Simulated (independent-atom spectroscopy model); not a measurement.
X-ray reflectivity of CdTe / MgO / WS₂ / Si / GaN

Simulated: specular X-ray reflectivity by Parratt recursion with Névot-Croce roughness and Henke factors; no beam divergence or background; θ is the grazing angle of incidence, not 2θ. Photon energy 8047.8 eV; layers from the top.

```
layer  density (g/cm³)  thickness (nm)  roughness of its top (nm)
 CdTe             5.65            29.9                       0.77
  MgO             3.42            2.59                       0.47
  WS₂             6.59            3.98                       0.86
   Si             2.27            1.82                       0.61
  GaN             6.15       substrate                       0.61
```

(θ (°), log₁₀ R): (0.080, -0.03), (0.110, -0.04), (0.140, -0.05), (0.170, -0.07), (0.200, -0.08), (0.230, -0.11), (0.260, -0.15), (0.290, -0.23), (0.320, -0.47), (0.350, -1.02), (0.380, -1.03), (0.410, -1.43), (0.440, -1.51), (0.470, -1.84), (0.500, -1.92), (0.530, -1.72), (0.560, -2.23), (0.590, -2.76), (0.620, -1.91), (0.650, -2.00), (0.680, -3.10), (0.710, -2.51), (0.740, -2.10), (0.770, -2.37), (0.800, -3.57), (0.830, -2.69), (0.860, -2.46), (0.890, -2.86), (0.920, -4.49), (0.950, -3.08), (0.980, -2.99), (1.010, -3.66), (1.040, -4.18), (1.070, -3.41), (1.100, -3.64), (1.130, -6.01), (1.160, -3.71), (1.190, -3.49), (1.220, -3.94), (1.250, -4.54), (1.280, -3.69), (1.310, -3.60), (1.340, -4.06), (1.370, -4.52), (1.400, -3.93), (1.430, -3.90), (1.460, -4.40), (1.490, -5.01), (1.520, -4.36), (1.550, -4.38), (1.580, -5.11), (1.610, -5.42), (1.640, -4.75), (1.670, -4.91), (1.700, -6.07), (1.730, -5.20), (1.760, -4.86), (1.790, -5.11), (1.820, -5.78), (1.850, -5.27)

The reflectivity stays below one half from 0.32° on. Away from its ends the grid shows 13 minima deeper than 0.02 in log₁₀ R, and log₁₀ R is -5.3 at 1.85°. Above the critical angle this step would barely resolve the fastest fringes.
